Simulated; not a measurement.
MnO2 (rutile, P4_2/mnm) at seven volumes, r²SCAN in a plane-wave PAW code, shape and atoms relaxed at each. One row is withheld.

| V (Å³/atom) | P (GPa) | gap on the k-mesh (eV) |
|---|---|---|
| 8.337 | 30.16 | 0.26 |
| 8.612 | 18.36 | 0.31 |
| 8.887 | 8.40 | 0.35 |
| 9.162 | 0.01 | 0.38 |
| 9.436 | ? | ? |
| 9.711 | -12.91 | 0.36 |
| 9.986 | -17.78 | 0.32 |

Question: Fit the shown pressures and predict the withheld one.

Answer: P = (3/2)B₀(x^(7/2) − x^(5/2))[1 + (3/4)(B′ − 4)(x − 1)] with x = (V₀/V)^(2/3). Least squares on the six rows gives V₀ = 9.163 Å³/atom, B₀ = 255 GPa, B′ = 4.80. At V = 9.436, x = 0.9806 and P = -6.98 GPa. The run itself gave -7.03 GPa.

Question: Do the same for the gap.

Answer: A parabola in y = ln(V/V₀) gives E_g = 0.37 + (0.3)y + (-10)y² eV; at y = 0.0294 that is 0.37 eV. The run gave 0.39 eV.

Symmetry was held in the r²SCAN relaxation, as lowered by the spin order. Magnetic state: antiferromagnetic, chosen from 5 collinear starts compared on coarse meshes (ties went to the first, and starts can fall back to one state), not a proven ground state. Textbook magnetic order: helical. Other orbital occupations within this spin state were not tried. No Hubbard U is applied.

Potentials: the later of the program's two PAW sets.
